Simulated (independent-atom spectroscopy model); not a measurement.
Model calculation of the refractive index n = 1 − δ + i β from Henke atomic scattering factors, independent atoms; the tables cover 30 eV to 30 keV.

The intended calculation: TbFe₉Mo₃, density 8.934 g/cm³, photon energy 929.7 eV.

**Question.** This was typed. What does the program do?

```yaml
formula: TbFe9Mo3
density: 8.934   # g/cm3
photon_energy: 12   # eV
```

**Answer.** It refuses the input: photon energy outside the tables. The typed 12 eV is below 30 eV. The sound input gives δ = 1.474e-03 and β = 7.589e-04.
